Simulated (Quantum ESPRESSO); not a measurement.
# Band energies of BaAlGeH

```
BaAlGeH
1.0
    4.33016     0.00000     0.00000
   -2.16508     3.75003     0.00000
    0.00000     0.00000     5.08098
H Al Ge Ba
1 1 1 1
Direct
  0.00000   0.00000   0.97916
  0.00000   0.00000   0.63651
  0.66667   0.33333   0.55240
  0.33333   0.66667   0.09793
```

norm-conserving PBE (stringent potentials; Quantum ESPRESSO, 124 Ry, no spin-orbit coupling); path ΓMKΓALHA,LM,KH; energies in eV from the valence-band maximum.

```
k (1/Å)  point  band 14  band 15  band 16  band 17  band 18  band 19  band 20  band 21
-------  -----  -------  -------  -------  -------  -------  -------  -------  -------
0.00         Γ    -9.33    -4.25    -0.69    -0.52    -0.52     1.13     3.28     3.28
0.24              -9.07    -4.40    -1.44    -0.66    -0.65     1.89     2.92     3.34
0.60              -8.07    -5.33    -2.77    -1.05    -0.56     1.10     2.60     3.27
0.84         M    -7.59    -5.85    -3.05    -1.16    -0.53     0.79     2.54     3.17
1.20              -7.40    -5.61    -3.08    -2.53    -0.66     1.21     2.86     3.99
1.32         K    -7.35    -5.58    -3.16    -2.62    -0.70     1.23     3.00     3.88
1.43              -7.41    -5.57    -3.07    -2.58    -0.67     1.25     2.83     4.03
1.75              -8.25    -5.04    -2.42    -1.72    -0.54     1.99     2.24     3.10
1.97              -8.88    -4.53    -1.76    -0.91    -0.62     2.25     2.59     3.10
2.29         Γ    -9.33    -4.25    -0.69    -0.52    -0.52     1.13     3.28     3.28
2.49              -9.11    -4.49    -0.56    -0.44    -0.44     1.25     2.70     2.70
2.80              -8.45    -5.20    -0.17    -0.17    -0.07     1.42     1.95     1.95
2.91         A    -8.37    -5.28    -0.14    -0.14     0.00     1.40     1.90     1.90
3.01              -8.36    -5.23    -0.64    -0.27    -0.03     1.60     2.06     2.18
3.33              -8.22    -4.83    -2.74    -1.15    -0.71     1.67     3.16     3.37
3.54              -8.04    -5.04    -3.27    -1.56    -0.82     1.68     3.70     4.49
3.74         L    -7.93    -5.31    -3.33    -1.70    -0.74     1.72     3.81     4.49
3.87              -7.90    -5.37    -3.29    -1.80    -0.70     1.98     3.80     4.53
4.11              -7.71    -5.75    -3.10    -2.15    -0.48     3.40     3.53     4.78
4.23         H    -7.65    -5.84    -3.06    -2.20    -0.42     3.36     3.84     4.72
4.42              -7.80    -5.56    -3.14    -2.07    -0.57     3.25     3.72     4.34
4.62              -8.05    -5.00    -3.16    -1.74    -0.74     2.54     3.51     3.86
4.91              -8.30    -4.98    -1.97    -0.91    -0.36     1.81     2.79     2.81
5.10              -8.36    -5.24    -0.59    -0.26    -0.01     1.58     2.06     2.12
5.20         A    -8.37    -5.28    -0.14    -0.14     0.00     1.40     1.90     1.90
5.20         L    -7.93    -5.31    -3.33    -1.70    -0.74     1.72     3.81     4.49
5.30              -7.91    -5.36    -3.28    -1.67    -0.74     1.55     4.02     4.19
5.50              -7.75    -5.63    -3.08    -1.45    -0.65     0.94     3.13     4.00
5.81         M    -7.59    -5.85    -3.05    -1.16    -0.53     0.79     2.54     3.17
5.81         K    -7.35    -5.58    -3.16    -2.62    -0.70     1.23     3.00     3.88
5.90              -7.36    -5.59    -3.12    -2.65    -0.69     1.34     3.06     3.91
6.17              -7.54    -5.74    -2.93    -2.62    -0.53     2.77     3.81     4.14
6.43         H    -7.65    -5.84    -3.06    -2.20    -0.42     3.36     3.84     4.72
```

The PBE gap is 0.73 eV; at least one edge lies off the plotted path, at a point of the SCF mesh. The smallest direct gap is 1.21 eV. Another conduction extremum on the path lies within 0.02 eV, too close to call.

Spin-orbit splittings are left out.

Geometry relaxed with PBEsol.
